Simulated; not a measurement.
GaN: orthorhombic, a = 6.0639 Å, b = 3.2955 Å, c = 5.4094 Å, α = 90.00°, β = 90.00°, γ = 90.00°.

### Question
Give the spacings of the planes (-1 2 0) and (3 -1 1) and the angle between them.

### Answer
d(-1 2 0) = 1.590 Å, d(3 -1 1) = 1.642 Å, angle between normals 133.9°; both lie in the zone [2 1 -5].

### Question
Compute d for (3 -1 -1) and (3 -2 0) and their interplanar angle.

### Answer
d(3 -1 -1) = 1.642 Å, d(3 -2 0) = 1.277 Å, angle between normals 25.9°; both lie in the zone [-2 -3 -3].

### Question
Give the spacings of the planes (2 -1 1) and (1 -1 2) and the angle between them.

### Answer
d(2 -1 1) = 2.063 Å, d(1 -1 2) = 1.977 Å, angle between normals 28.9°; both lie in the zone [-1 -3 -1].

The structure was relaxed: PBE, not spin-polarised, no dispersion term. These elements were put into this structure type; it need not be a real phase. Analysis: spglib and pymatgen, 0.01 Å.
